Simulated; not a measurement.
Question: Each is relaxed and computed with PBE+D3(BJ) in a plane-wave PAW code. Which has by far the widest gap?
(A) C8H4N6PtZn, the Hofmann framework Zn(pyrazine)[Pt(CN)4], Pmmm (Pearson symbol oP20)
(B) BaC8, P6/mmm (C on 6l, C on 2c, Ba on 1b)
(C) NaC8, P6/mmm (C on 6l, C on 2c, Na on 1b)
(D) ZnC6, P6/mmm (C on 6j, Zn on 1b)

Answer: A, C8H4N6PtZn, Pmmm (Pearson symbol oP20). C8H4N6PtZn: gap 2.93 eV (indirect); ZnC6: metal or nearly so (a gap of 0.04 eV on the k-mesh, less than the smearing width of 0.05 eV); BaC8: metal; NaC8: metal. Constructed cells (a structure type filled with these elements, in neither database checked): C8H4N6PtZn, Pmmm (Pearson symbol oP20); ZnC6, P6/mmm (C on 6j, Zn on 1b); BaC8, P6/mmm (C on 6l, C on 2c, Ba on 1b); NaC8, P6/mmm (C on 6l, C on 2c, Na on 1b). All cells were relaxed under the symmetry of their starts (and spin orders); stability against distortions was not tested throughout. Rows with no word on spin ran without spin polarisation. Spin–orbit coupling is left out wherever it is not named.

Potentials: the later of the program's two PAW sets.
